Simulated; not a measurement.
A starting guess for TiC:

```xyz
2
Lattice="0.0000 2.1862 2.1862 2.1862 0.0000 2.1862 2.1862 2.1862 0.0000" Properties=species:S:1:pos:R:3 pbc="T T T"
C      0.0000     0.0000     0.0000
Ti     2.1862     2.1862     2.1862
```

### Question
What pressure does PBE (plane waves, PAW) find here?

### Answer
-6.4 GPa.

### Question
Cell and atoms are relaxed under the start's symmetry. What changes?

### Answer
The volume shrinks by 2.7 % and the energy changes by -6 meV/atom; space group Fm-3m. Structure at the end of this first relaxation, on a coarse k-mesh:
```xyz
2
Lattice="0.0000 2.1667 2.1667 2.1667 0.0000 2.1667 2.1667 2.1667 0.0000" Properties=species:S:1:pos:R:3 pbc="T T T"
C      0.0000     0.0000     0.0000
Ti     2.1667     2.1667     2.1667
```

The cell was relaxed with PBE under the symmetry of its start. No spin polarisation was allowed.

Potentials: the later of the program's two PAW sets.
